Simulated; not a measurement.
A starting guess for YGe:

```yaml
crystal:
  lattice:
    - [6.79030, 0.00000, 0.00000]
    - [-3.39515, 5.88057, 0.00000]
    - [0.00000, 0.00000, 5.47919]
  atoms:
    - { symbol: Y, position: [0.50000, 0.00000, 0.00000] }
    - { symbol: Y, position: [0.50000, 0.50000, 0.00000] }
    - { symbol: Y, position: [0.00000, 0.50000, 0.00000] }
    - { symbol: Ge, position: [0.00000, 0.00000, 0.00000] }
    - { symbol: Ge, position: [0.33333, 0.66667, 0.50000] }
    - { symbol: Ge, position: [0.66667, 0.33333, 0.50000] }
```

### Question
What pressure does PBE in a plane-wave PAW code find here?

### Answer
-7.5 GPa.

### Question
Cell and atoms are relaxed under the start's symmetry. What changes?

### Answer
The volume shrinks by 19.4 % and the energy changes by -434 meV/atom; space group P6/mmm. Structure at the end of this first relaxation, on a coarse k-mesh:
```yaml
crystal:
  lattice:
    - [7.03028, 0.00000, 0.00000]
    - [-3.51514, 6.08840, 0.00000]
    - [0.00000, 0.00000, 4.12165]
  atoms:
    - { symbol: Y, position: [0.50000, 0.00000, 0.00000] }
    - { symbol: Y, position: [0.50000, 0.50000, 0.00000] }
    - { symbol: Y, position: [0.00000, 0.50000, 0.00000] }
    - { symbol: Ge, position: [0.00000, 0.00000, 0.00000] }
    - { symbol: Ge, position: [0.33333, 0.66667, 0.50000] }
    - { symbol: Ge, position: [0.66667, 0.33333, 0.50000] }
```

A made-up cell: these elements were put on the sites of a structure type; neither database checked (COD, Materials Project) lists it. Its standing as an ambient phase is unchecked. The PBE relaxation kept the symmetry of its start; whether a distortion lowers the energy is not shown. No spin polarisation was allowed.

Potentials: the later of the program's two PAW sets.
